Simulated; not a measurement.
Input:

Input:
```yaml
crystal:
  lattice:
    - [7.6723175412, 0.0, 0.0]
    - [-3.8361587706, 6.6444218966, 0.0]
    - [0.0, 0.0, 4.1361435583]
  atoms:
    - { symbol: La, position: [0.6666666667, 0.3333333333, 0.0] }
    - { symbol: La, position: [0.3333333333, 0.6666666667, 0.0] }
    - { symbol: Zn, position: [0.7111257439, 0.0, 0.5] }
    - { symbol: Zn, position: [0.2888742561, 0.2888742561, 0.5] }
    - { symbol: Zn, position: [0.0, 0.7111257439, 0.5] }
    - { symbol: Zn, position: [0.1873372255, 0.0, 0.0] }
    - { symbol: Zn, position: [0.8126627745, 0.8126627745, 0.0] }
    - { symbol: Zn, position: [0.0, 0.1873372255, 0.0] }
    - { symbol: Ge, position: [0.3769832822, 0.0, 0.5] }
    - { symbol: Ge, position: [0.6230167178, 0.6230167178, 0.5] }
    - { symbol: Ge, position: [0.0, 0.3769832822, 0.5] }
kpoints:
  mp_grid: { grid: [6, 6, 10] }
  band_path:
    path:
      - [[0.0, 0.0, 0.0], [0.5, 0.0, 0.0], [0.3333333333, 0.3333333333, 0.0], [0.0, 0.0, 0.0], [0.0, 0.0, 0.5], [0.5, 0.0, 0.5], [0.3333333333, 0.3333333333, 0.5], [0.0, 0.0, 0.5]]  # Γ-M-K-Γ-A-L-H-A
      - [[0.5, 0.0, 0.5], [0.5, 0.0, 0.0]]  # L-M
      - [[0.3333333333, 0.3333333333, 0.5], [0.3333333333, 0.3333333333, 0.0]]  # H-K
    npoints: 12
hamiltonian:
  xc: r2scan
  pseudopotentials: { kind: paw }
scf:
  n_extra_bands: 22
  convergence: { dr2_threshold: 0.0000000001 }
  occupations: { method: gaussian, width: 0.05 }
checkpoint: { write: metal.run }
output:
  forces: true
  stress: true
  eigenvalues: true
  cutoff_correction: 700 eV
  dos:
    e_range: [-15.0, 12.0]
    de: 0.05
    nscf_kmesh: { grid: [10, 10, 15] }
    projected: { site_lists: { cell: [Ge, La, Zn] } }
```

Output (shortened):

```
La: projections on atomic orbitals take those of the free atom [Kr 4d10] 4f0 5s2 5p6 5d1 6s2, of charge +0.00 (hamiltonian.pseudopotentials.projection_atoms) …
Pseudopotential: La, paw, valence charge 11
Pseudopotential: Zn, paw, valence charge 12
Pseudopotential: Ge, paw, valence charge 14
Functional definition: r2SCAN
Crystal: 11 atoms, lattice volume = 210.853 Å³
Basis set: ecut = 500 eV, 5331 PW (Γ), exchange–correlation on 240×240×128 points (64 copies of the dense FFT grid, shifted against one another)
Bands: 90, of which v1, the nominal top of the filled ones, is band 68 counted from 1 (67 counted from 0)
Symmetry: 12 space group operations
Space group: P-62m (ITA 189), of the structure as read, at distance tolerance 6.0e-5 Å
k-points: 42 of 360 (time reversal used)
SCF iter   1: F=—  HF=-45397.720118 eV  |F-HF|=—  |Δ(HF+E_count)|=         —  Δρ=1.75e-2  dr2=6.46e-1  dr2_τ=2.25e-2  ethr=1.77e-3  ⟨swp⟩=5.8  Hψ=15465  notcnv=0  defer=22
preconditioner: auto → Resta (q_TF=auto, 2.536 Å⁻¹)
SCF iter   2: F=—  HF=-45397.765296 eV  |F-HF|=—  |Δ(HF+E_count)|=   4.52e-2  Δρ=3.81e-3  dr2=4.99e-2  dr2_τ=2.81e-3  ethr=4.75e-4  ⟨swp⟩=3.0  Hψ=6879  notcnv=0  defer=699
SCF iter   3: F=—  HF=-45397.746087 eV  |F-HF|=—  |Δ(HF+E_count)|=   1.92e-2  Δρ=3.57e-3  dr2=3.03e-2  dr2_τ=3.37e-4  ethr=3.67e-5  ⟨swp⟩=2.1  Hψ=5272  notcnv=0  defer=699
SCF iter   4: F=—  HF=-45397.742361 eV  |F-HF|=—  |Δ(HF+E_count)|=   3.73e-3  Δρ=1.27e-3  dr2=4.82e-3  dr2_τ=4.45e-5  ethr=2.23e-5  ⟨swp⟩=2.0  Hψ=5980  notcnv=0  defer=699
SCF iter   5: F=—  HF=-45397.742171 eV  |F-HF|=—  |Δ(HF+E_count)|=   1.91e-4  Δρ=4.16e-4  dr2=4.91e-4  dr2_τ=7.03e-6  ethr=3.55e-6  ⟨swp⟩=2.0  Hψ=6968  notcnv=0  defer=699
SCF iter   6: F=—  HF=-45397.742386 eV  |F-HF|=—  |Δ(HF+E_count)|=   2.16e-4  Δρ=2.34e-4  dr2=1.14e-4  dr2_τ=8.86e-7  ethr=3.61e-7  ⟨swp⟩=2.0  Hψ=6016  notcnv=0  defer=698
SCF iter   7: F=—  HF=-45397.742427 eV  |F-HF|=—  |Δ(HF+E_count)|=   4.04e-5  Δρ=1.52e-4  dr2=3.62e-5  dr2_τ=3.63e-7  ethr=8.37e-8  ⟨swp⟩=2.0  Hψ=5207  notcnv=0  defer=698
SCF iter   8: F=—  HF=-45397.742417 eV  |F-HF|=—  |Δ(HF+E_count)|=   9.15e-6  Δρ=2.95e-5  dr2=1.60e-6  dr2_τ=1.58e-8  ethr=2.66e-8  ⟨swp⟩=2.0  Hψ=5840  notcnv=0  defer=698
SCF iter  13: F=-45397.742336 eV  HF=-45397.742336 eV  |F-HF|=2.18e-11  |Δ(HF+E_count)|=  2.11e-10  Δρ=2.01e-7  dr2=9.31e-11  dr2_τ=7.65e-13  ethr=1.00e-12  ⟨swp⟩=9.2  Hψ=21039  notcnv=0
SCF 1 converged in 13 iterations: F = -45397.742336 eV  dr2 = 9.31e-11
NSCF: frozen V_eff on 111 k-points
NSCF: frozen V_eff on 112 k-points
SCF converged after 13 iterations
Free energy (F): -45397.742336 eV
Harris-Foulkes:  -45397.742336 eV  (|F-HF|=2.18e-11)
Internal energy: -45397.741573 eV  (E = F + TS)
E sigma→0 (E₀):  -45397.741954 eV
Entropy (-TS):   -0.000763 eV (-0.069 meV/atom)
Estimated correction to a cutoff of 700 eV: -0.009880 eV
Fermi energy:    11.789980 eV
--- Per-component energies (eV) ---
  E_band       = -112.025194
  E_kinetic    = 1505.394887
  E_local      = -17955.901812  (includes V_loc(G=0)·N_el)
  E_nonlocal   = 5130.109382
  E_hartree    = 7773.027121
  E_xc         = -1223.120654
  E_vxc        = -858.231478  (∫ρ·V_xc dr)
  E_paw        = -28054.943634  (= ΣΔE_a)
  E_vpaw       = -3526.292403  (= ΣTr[D̂ρ^β])
  E_aug_tail   = -0.000279  (compensation charges beyond the density's cutoff)
  E_vtau       = 46.842949  (kinetic-family band-sum trace: ∫τ·v_τ [+ j·A + Jᵃ·Aᵃ] dr)
  E_ewald      = -12568.090597
  E_core_change = -4.215985  (= ΣΔE_core)
  E_smearing   = -0.000763  (= −TS)
  E_closure    =  0.000000  (closes the sum)
  Σ components = -45397.742336   (vs F -45397.742336, Δ=0.00e0)
  [band-id]    e_kinetic+e_local+e_nonlocal+2·e_hartree+e_vxc+e_vpaw+e_augmentation_tail+e_vtau = -112.024514   (vs E_band -112.025194, Δ=6.79e-4)
--- Forces (eV/Å), atoms counted from 1 ---
  atom   1  La     0.00000000     0.00000000     0.00000000
  atom   2  La     0.00000000     0.00000000     0.00000000
  atom   3  Zn    -0.00232045     0.00000000     0.00000000
  atom   4  Zn     0.00116022     0.00200957     0.00000000
  atom   5  Zn     0.00116022    -0.00200957     0.00000000
  atom   6  Zn    -0.00018864     0.00000000     0.00000000
  atom   7  Zn     0.00009432     0.00016336     0.00000000
  atom   8  Zn     0.00009432    -0.00016336     0.00000000
  atom   9  Ge    -0.00022891     0.00000000     0.00000000
  atom  10  Ge     0.00011445     0.00019824     0.00000000
  atom  11  Ge     0.00011445    -0.00019824     0.00000000
  max |Σ_I F_I| component: 5.28e-17 eV/Å
--- Stress (GPa, compression-positive) ---
        0.001090       0.000000       0.000000
        0.000000       0.001090       0.000000
        0.000000       0.000000       0.003871
  P = ⅓ Tr σ = 0.0020 GPa (0.020 kbar)
--- Band table (eV; the first three rows and the last of 42) ---
  k-point 0: bands = ["-22.2664", "-22.2493", "-13.2957", "-13.2957", "-13.2935", "-13.2908", "-13.2906", "-13.2906", "-13.2851", "-13.2851", "-13.2822", "-13.2635", "-13.2604", "-13.2592", "-13.2592", "-13.2582", "-13.2582", "-5.8362", "-5.8362", "-5.6418", …
  k-point 1: bands = ["-22.2640", "-22.2471", "-13.2954", "-13.2954", "-13.2934", "-13.2909", "-13.2908", "-13.2908", "-13.2851", "-13.2851", "-13.2825", "-13.2628", "-13.2601", "-13.2596", "-13.2596", "-13.2578", "-13.2578", "-5.8255", "-5.8255", "-5.6347", …
  k-point 2: bands = ["-22.2576", "-22.2414", "-13.2947", "-13.2947", "-13.2932", "-13.2914", "-13.2914", "-13.2910", "-13.2850", "-13.2850", "-13.2830", "-13.2612", "-13.2606", "-13.2606", "-13.2594", "-13.2569", "-13.2569", "-5.7972", "-5.7972", "-5.6216", …
  k-point 41: bands = ["-22.2337", "-22.2337", "-13.2931", "-13.2930", "-13.2930", "-13.2930", "-13.2922", "-13.2922", "-13.2846", "-13.2846", "-13.2837", "-13.2633", "-13.2602", "-13.2602", "-13.2554", "-13.2554", "-13.2546", "-5.8609", "-5.8609", "-5.7457", …
```

Cost: about 15 core-minutes (a rough figure) on shared cores.

The first step of the workflow began from a Materials Project structure, measured or hypothetical; the Crystallography Open Database files this formula in space group No. 189, but the cells were not matched. Its standing as an ambient phase is unchecked. The r²SCAN relaxation kept the symmetry of its start; its stability against distortions is not shown here. Scalar-relativistic: spin–orbit coupling is off unless named, which matters more the heavier the elements.

Potentials: the later of the program's two PAW sets.

The program is a plane-wave DFT code.
